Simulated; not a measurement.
# A decomposition energy, worked out: Ta4Rh

All numbers below come from an electronic-structure code, DFT PBE, scalar-relativistic, plane waves, PAW. All cells share a 420 eV cutoff and Γ-centred k meshes spaced at most about 0.3 Å⁻¹ (about 0.25 or finer for metals, 2π included). No spin polarisation.

The zero of energy is the elements' standard structures at the same level; no fitted shifts are applied.

These are static total energies at zero pressure. These runs have no spin–orbit coupling, which can matter for Ta.

A trial structure of Ta4Rh (reached from: OsCl4 type (Cmmm); relaxed: space group Cmmm (No. 65), a = 7.719 Å, b = 9.104 Å, c = 2.773 Å) has a formation energy of 0.414 eV/atom. At its composition the lowest mixture among the elements and 2 reference phases computed alike (others may be missing) consists of these:

```csv
phase,source,ΔE_f (eV/atom)
Ta (solid),element,-0.001
TaRh2 (Pnma),Materials Project,-0.578
```

The lowest database cell of Ta (-0.001) lies slightly below the reference, hence the non-zero entry.

Problem. Write the balanced decomposition and find its energy per atom, per formula unit and per mole of formula units.

Solution. Balancing Ta and Rh gives 2 Ta4Rh → 7 Ta + TaRh2. The left side holds 10 atoms, and the products take 7/10 (Ta) and 3/10 (TaRh2) of them. The mixture therefore lies at 7/10 × (-0.001) + 3/10 × (-0.578) = -0.174 eV/atom. The reaction energy is -0.174 − (0.414) = -0.588 eV/atom. Times 5 atoms that is -2.940 eV per Ta4Rh, and times 96.485 it is -284 kJ per mole of Ta4Rh. Decomposition is downhill, so the trial structure is unstable against this mixture.
